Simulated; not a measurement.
AlNi3:
```yaml
crystal:
  lattice:
    - [3.51922, 0.00000, 0.00000]
    - [0.00000, 3.51922, 0.00000]
    - [0.00000, 0.00000, 3.51922]
  atoms:
    - { symbol: Al, position: [0.00000, 0.00000, 0.00000] }
    - { symbol: Ni, position: [0.00000, 0.50000, 0.50000] }
    - { symbol: Ni, position: [0.50000, 0.00000, 0.50000] }
    - { symbol: Ni, position: [0.50000, 0.50000, 0.00000] }
```
The run is spin-polarised and ferromagnetic, with a moment of about 0.25 μB on each Ni and almost none on Al.

Relaxed with PBEsol. Special points in fractions of this cell's reciprocal vectors: Γ (0.000, 0.000, 0.000); X (0.000, 0.500, 0.000); M (0.500, 0.500, 0.000); R (0.500, 0.500, 0.500).

Problem. List the band energies nearest the Fermi level at these points for plane-wave PAW PBEsol.

Solution. In eV from the Fermi level; about four levels below and three above (degenerate sets whole), none deeper than 8.9 eV; … stands for higher levels left out; points with the same levels are listed once.

```csv
k,below,above
Γ ↑,-0.24 -0.05 -0.05 -0.05,0.82 0.82 0.82
X ↑,-1.21 -1.07 -0.50 -0.05,5.61 5.61 5.66 5.66
M ↑,-1.25 -1.01 -0.98 -0.59,0.90 0.90 8.26 8.26
R ↑,-0.34 -0.23 -0.23 -0.23,3.64 …
Γ ↓,-1.21 -1.21 -1.21 -0.37 -0.37,0.03 0.36 0.36 0.36
X ↓,-0.97 -0.97 -0.84 -0.30,0.36 5.67 5.67
M ↓,-1.12 -0.79 -0.63 -0.45,1.18 1.18 8.30 8.30
R ↓,-1.18 -1.18 -1.18 -0.91 -0.91 -0.35,0.12 0.12 0.12
```

Space group Pm-3m (Cu3Au type). The PBEsol relaxation kept the symmetry of its start. The final state is ferromagnetic, the only order run, not a proven ground state.

Potentials: the earlier of the program's two PAW sets. The files were generated under PBE; for other functionals the program regenerates the frozen cores, and for LDA and PBEsol the local potential too.
